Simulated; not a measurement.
MgZn3O4 in space group P6_3mc (No. 186; Mg on 2b, O on 2b, Zn on 6c, O on 6c) under volume change, DFT-r²SCAN with PAW potentials, shape and atoms relaxed at each volume.

```
V (Å³/atom)  E − E(relaxed) (meV/atom)  P (GPa)  gap on the k-mesh (eV)
-----------  -------------------------  -------  ----------------------
10.750                            50.2    16.44                    2.17
11.104                            21.1    10.07                    2.09
11.459                             ___      ___                     ___
11.813                             0.0     0.00                    1.94
12.168                             4.5    -3.95                    1.87
12.522                            17.1    -7.33                    1.80
12.876                             ___      ___                     ___
```

**Question.** Some entries are withheld; supply them.

**Answer.** 
- 12.876, E − E(relaxed) (meV/atom): 36.5
- 12.876, P (GPa): -10.21
- 12.876, gap on the k-mesh (eV): 1.73
- 11.459, E − E(relaxed) (meV/atom): 5.0
- 11.459, P (GPa): 4.64
- 11.459, gap on the k-mesh (eV): 2.01

**Question.** What does a third-order Birch–Murnaghan fit give for V₀, B₀ and B′?

**Answer.** V₀ = 11.81 Å³/atom, B₀ = 142 GPa, B′ = 4.3.

**Question.** How does the gap respond to pressure near equilibrium?

**Answer.** dE_g/d ln V ≈ -2.4 eV, so dE_g/dP = −(dE_g/d ln V)/B₀ ≈ 17 meV/GPa (for the gap sampled on this mesh).

The start of the workflow was typed in or built on a structure type; neither database checked (COD, Materials Project) lists it. Its standing as an ambient phase is unchecked. Symmetry was held in the r²SCAN relaxation; whether a distortion lowers the energy is not shown.

Potentials: the earlier of the program's two PAW sets. The files were generated under PBE; for other functionals the program regenerates the frozen cores, and for LDA and PBEsol the local potential too.
